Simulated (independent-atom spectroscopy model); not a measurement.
**RbZrMnF₇: X-ray fluorescence**

Material: RbZrMnF₇, density 3.79 g/cm³ (from a DFT-relaxed cell). Calculated with the Sherman equation for a thick sample under monochromatic light: primary fluorescence only, ideal detector. Only a fixed set of main lines is modelled (Kα, Kβ; from Sc Lℓ, Lη, Lα, Lβ1-4,6,15, Lγ1-3; from Gd Mα and Mβ, which are rough), and Siegbahn partners within 80 eV are merged at their weighted mean. Lines under 1 keV or 0.3 % are left out.

Conditions: 22.163 keV photons, incidence 45°, take-off 45° from the surface.

```tsv
energy (keV)	assignment	relative intensity	depth (μm)
5.895	Mn Kα1,2	3.4	10
6.490	Mn Kβ1,3	0.57	12
13.375	Rb Kα1,2	100.0	35
14.958	Rb Kβ1,3	17.9	40
15.185	Rb Kβ2	2.1	41
15.691	Zr Kα2	38.6	28
15.775	Zr Kα1	74.4	28
17.662	Zr Kβ1,3	21.8	33
17.969	Zr Kβ2	3.2	34
```

The depth is the 1/e sampling depth of each line in this geometry.

No peak is listed for F: its lines are not excited, lie outside the range or fall under the cut.
